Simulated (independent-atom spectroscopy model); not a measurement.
## Photoelectron survey of SiC

Material: SiC, density 3.21 g/cm³ (nominal value). Simulated without chemical shifts from Dirac-Slater cross sections, dipole angular factors and TPP-2M paths; analyser transmission is flat. The TPP-2M gap parameter is 2.4 eV. At this photon energy non-dipole terms are ignored and TPP-2M is extrapolated. Listed are full shells bound by more than 14 eV, with kinetic energy above 150 eV and area above 1 % of the strongest (a doublet is listed only if both partners pass the cuts on binding and kinetic energy, and then whole if its stronger partner passes 1 %); Auger lines and the 2s levels of N, O and F are left out, and shallow levels are bands in real solids.

Input settings:

```yaml
task: "xps"
elements: ["Si", "C"]
counts: [1, 1]
density: 3.21   # g/cm^3
photon_energy: 9251.7   # eV
source_analyser_angle: 60   # deg
valence_electrons: 8
tpp_gap_parameter: 2.4   # eV
```

Conditions: photon energy 9251.7 eV, 60° between source and analyser.

```
binding energy (eV)  assignment  relative intensity
              149.7       Si 2s                 7.7
              284.2        C 1s                 3.3
             1839.0       Si 1s               100.0
```

Q: How do the shares of the listed intensity compare with the atomic fractions?

A: Si: 97.0 % of the intensity, 50.0 % of the atoms; C: 3.0 % of the intensity, 50.0 % of the atoms. Subshell cross sections and mean free paths differ from peak to peak.
